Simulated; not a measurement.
Problem. Sr2Sb in space group I4/mmm (No. 139; Sr on 4c, Sr on 4e, Sb on 4e) is relaxed with plane-wave PAW r²SCAN. What lattice parameters of the conventional cell result?

Solution. a = 5.047 Å, c = 17.798 Å.

Problem. Give the free coordinates with the occupied sites.

Solution. In one choice of origin and axes:

```json
[
 {"atom": "Sr", "site": "4c", "symmetry": "mmm.", "x": "0.0000", "y": "0.5000", "z": "0.0000"},
 {"atom": "Sr", "site": "4e", "symmetry": "4mm", "x": "0.0000", "y": "0.0000", "z": "0.3222"},
 {"atom": "Sb", "site": "4e", "symmetry": "4mm", "x": "0.0000", "y": "0.0000", "z": "0.1348"}
]
```

Problem. Is it a metal or does it have a gap at this level?

Solution. No gap at this level.

The workflow started from an entry of the Crystallography Open Database (COD). Whether it is the stable phase at ambient conditions was not checked. The cell was relaxed with r²SCAN under the symmetry of its start; whether a distortion lowers the energy is not shown. Scalar-relativistic: spin–orbit coupling is off unless named, which matters more the heavier the elements.

Potentials: the later of the program's two PAW sets.
